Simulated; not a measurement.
BW (rock salt, space group No. 225) is relaxed with plane-wave PAW PBE. What lattice parameters of the conventional cell result?

a = 4.470 Å.

Is it a metal or does it have a gap at this level?

No gap at this level.

Space group Fm-3m (rock salt). The start of the workflow was typed in or built on a structure type; neither database checked (COD, Materials Project) lists it. COD files the formula under space group No. 141. Its standing as an ambient phase is unchecked. Symmetry was held in the PBE relaxation; its stability against distortions is not shown here. No spin polarisation was allowed. The volume moved by -18 % from the start of the relaxation. Spin–orbit coupling is left out wherever it is not named.

Potentials: the earlier of the program's two PAW sets.
